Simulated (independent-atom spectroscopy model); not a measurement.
# Angle-resolved photoemission from 1.4 nm TiN on SiO₂

Simulated: angle-resolved photoelectron peak ratio of a uniform film on a substrate, with effective attenuation lengths from TPP-2M inelastic mean free paths (nominal band gaps) corrected for elastic scattering by the single-scattering albedo, Dirac-Hartree-Slater cross sections, magic-angle geometry in the dipole approximation. Angles are from the surface normal. Film TiN (4.96 g/cm³) on SiO₂ (2.2 g/cm³), photon energy 5414.7 eV, peaks Ti 1s (film) and Si 1s (substrate).

Attenuation lengths: 0.835 nm for the film peak in the film, 4.96 nm for the substrate peak in the film and 8.08 nm in the substrate.

The ratio is R = R∞·[1 − exp(−d/(L_f cos θ))]/exp(−d/(L_s cos θ)), with L_f and L_s the first two lengths and R∞ = 1.068 the ratio of the bulk signals, which holds the third.

| emission angle (°) | film/substrate ratio |
| --- | --- |
| 0 | 1.15 |
| 10 | 1.16 |
| 20 | 1.20 |
| 30 | 1.27 |
| 40 | 1.37 |
| 45 | 1.44 |
| 50 | 1.53 |
| 55 | 1.65 |
